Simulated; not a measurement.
The relaxed structure here is a generated cell of MoRu: the first start was made by placing the elements on the sites of a structure type, and the end was not matched to a known phase here, so it may be hypothetical.

A relaxed structure of MoRu. Space group Pmn2₁ (No. 31). Computed with PBE (plane waves to 420 eV, PAW, scalar-relativistic).

Space group Pmn2₁ (No. 31); a = 2.766 Å, b = 4.788 Å, c = 8.951 Å, α = β = γ = 90.00°

```csv
atom,site,symmetry,x,y,z
Mo,2a,m..,0.5000,0.2653,0.3687
Mo,2a,m..,0.0000,0.0788,0.6343
Ru,2a,m..,0.0000,0.4191,0.1248
Ru,2a,m..,0.0000,0.7496,0.3860
```

| Quantity | Result |
|---|---|
| Volume per atom | 14.82 Å³ |
| Band gap | zero (metallic) |
| Density of states at the Fermi level | about 0.74 states/eV/atom (0.05 eV Fermi–Dirac broadening, 17×10×6 k-mesh) |
| Shortest distances | Mo–Mo 2.67 Å; Ru–Ru 2.67 Å; Mo–Ru 2.69 Å |
| k-mesh | 17×10×6 |

Band energies at high-symmetry points (eV from the Fermi level; labels of this space group; no spin-orbit coupling), from −5 eV up to 1.4 eV:

```csv
point,energies
Γ,-4.42 -4.09 -3.53 -3.42 -2.55 -2.22 -2.12 -2.02 -2.00 -1.99 -1.91 -1.69 -1.57 -1.46 -1.29 -1.24 -1.24 -0.87 -0.71 -0.56 -0.20 0.17 0.70 0.81 1.34 1.35
X,-4.53 -4.53 -4.49 -4.49 -4.20 -4.20 -3.79 -3.79 -3.69 -3.69 -3.16 -3.16 -2.89 -2.89 -2.61 -2.61 -2.46 -2.46 -2.02 -2.02 -1.81 -1.81 -1.39 -1.39 -0.63 -0.63 -0.58 -0.58 0.88 0.88 1.28 1.28
S,-4.45 -4.45 -4.10 -4.10 -3.54 -3.54 -3.42 -3.42 -2.38 -2.38 -1.90 -1.90 -1.53 -1.53 -0.68 -0.68 0.05 0.05 0.07 0.07
Y,-4.80 -4.72 -4.57 -4.43 -4.36 -3.98 -3.56 -3.25 -3.10 -2.95 -2.81 -2.72 -2.72 -2.56 -2.00 -1.87 -1.86 -1.75 -1.63 -1.33 -1.25 -1.19 -1.01 -0.81 -0.56 -0.43 -0.38 -0.33 0.05 0.22 0.50 0.67 0.82 1.01
Z,-4.84 -4.84 -4.60 -4.60 -2.47 -2.47 -1.98 -1.98 -1.98 -1.98 -1.74 -1.74 -1.57 -1.57 -1.40 -1.40 -1.29 -1.29 -0.42 -0.42 0.17 0.17 0.39 0.39 0.45 0.45 0.76 0.76
U,-4.57 -4.57 -4.35 -4.35 -4.29 -4.29 -3.81 -3.81 -3.56 -3.56 -3.43 -3.43 -2.99 -2.99 -2.85 -2.85 -2.07 -2.07 -1.79 -1.79 -1.60 -1.60 -1.29 -1.29 -0.92 -0.92 -0.41 -0.41 0.42 0.42 1.14 1.14 1.43 1.43
R,-4.94 -4.94 -4.88 -4.88 -4.69 -4.69 -4.48 -4.48 -2.61 -2.61 -2.25 -2.25 -1.54 -1.54 -1.22 -1.22 -0.45 -0.45 0.14 0.14 0.23 0.23 0.85 0.85
T,-4.52 -4.52 -3.95 -3.95 -3.62 -3.62 -3.11 -3.11 -2.64 -2.64 -2.28 -2.28 -1.97 -1.97 -1.73 -1.73 -1.61 -1.61 -1.27 -1.27 -0.93 -0.93 -0.38 -0.38 -0.38 -0.38 0.03 0.03 0.56 0.56 1.06 1.06 1.32 1.32
```

No spin polarisation in the result.

It was reached from a disturbed copy of a Pnma (No. 62) cell, against which it lies -0.25 eV/atom.
